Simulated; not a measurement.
A starting guess for MoS2:

```yaml
crystal:
  lattice:
    - [-2.40233, 2.40233, 6.03852]
    - [2.40233, -2.40233, 6.03852]
    - [2.40233, 2.40233, -6.03852]
  atoms:
    - { symbol: Mo, position: [0.50000, 0.50000, 0.00000] }
    - { symbol: Mo, position: [0.25000, 0.75000, 0.50000] }
    - { symbol: S, position: [0.29190, 0.29190, 0.00000] }
    - { symbol: S, position: [0.04190, 0.54190, 0.50000] }
    - { symbol: S, position: [0.45810, 0.95810, 0.50000] }
    - { symbol: S, position: [0.70810, 0.70810, 0.00000] }
```

Problem. What pressure and largest force component does plane-wave PAW PBE find here?

Solution. -8.1 GPa and 0.62 eV/Å.

Problem. Cell and atoms are relaxed under the start's symmetry. What changes?

Solution. The volume shrinks by 24.8 % and the energy changes by -95 meV/atom; space group I4_1/amd. Structure at the end of this first relaxation, on a coarse k-mesh:
```yaml
crystal:
  lattice:
    - [-2.38922, 2.38922, 4.59315]
    - [2.38922, -2.38922, 4.59315]
    - [2.38922, 2.38922, -4.59315]
  atoms:
    - { symbol: Mo, position: [0.50000, 0.50000, 0.00000] }
    - { symbol: Mo, position: [0.25000, 0.75000, 0.50000] }
    - { symbol: S, position: [0.23317, 0.23317, 0.00000] }
    - { symbol: S, position: [0.98317, 0.48317, 0.50000] }
    - { symbol: S, position: [0.51683, 0.01683, 0.50000] }
    - { symbol: S, position: [0.76683, 0.76683, 0.00000] }
```

A made-up cell: these elements were put on the sites of a structure type; neither database checked (COD, Materials Project) lists it. It is not the phase usual at ambient conditions (space group No. 160, 194). The cell was relaxed with PBE under the symmetry of its start; its stability against distortions is not shown here. No spin polarisation was allowed.

Potentials: the later of the program's two PAW sets.
